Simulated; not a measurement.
Input:

MgTl:
```cif
data_MgTl
_chemical_formula_sum 'Mg1 Tl1'
_space_group_name_H-M_alt 'Pm-3m'
_space_group_IT_number 221
_space_group_name_Hall '-P 4 2 3'
_cell_length_a 3.69458
_cell_length_b 3.69458
_cell_length_c 3.69458
_cell_angle_alpha 90.000
_cell_angle_beta 90.000
_cell_angle_gamma 90.000
loop_
_atom_site_label
_atom_site_type_symbol
_atom_site_symmetry_multiplicity
_atom_site_Wyckoff_symbol
_atom_site_fract_x
_atom_site_fract_y
_atom_site_fract_z
_atom_site_occupancy
Mg1 Mg 1 a 0.00000 0.00000 0.00000 1
Tl1 Tl 1 b 0.50000 0.50000 0.50000 1
```

This is the PBE-relaxed structure.

Question: All from PBE in a plane-wave PAW code, unless another level is named. Predict the highest zone-centre frequency.

Answer: 17.0 meV.

Question: Give the bulk modulus (Birch–Murnaghan fit).

Answer: 32.9 GPa.

Question: Give the elastic constants (relaxed ions, GPa).

Answer: C11 = 41.1, C12 = 28.3, C44 = 8.0.

The first step of the workflow began from a Materials Project structure, measured or hypothetical; the Crystallography Open Database files this formula in space group No. 221, but the cells were not matched. Whether it is the stable phase at ambient conditions was not checked. The cell was relaxed with PBE under the symmetry of its start; of distortions, only those at the zone centre were tested. As this level gives no gap, shear constants depend on the k-mesh and smearing (Fermi–Dirac, 0.1 eV here). Spin–orbit coupling is left out wherever it is not named.

Potentials: the later of the program's two PAW sets.
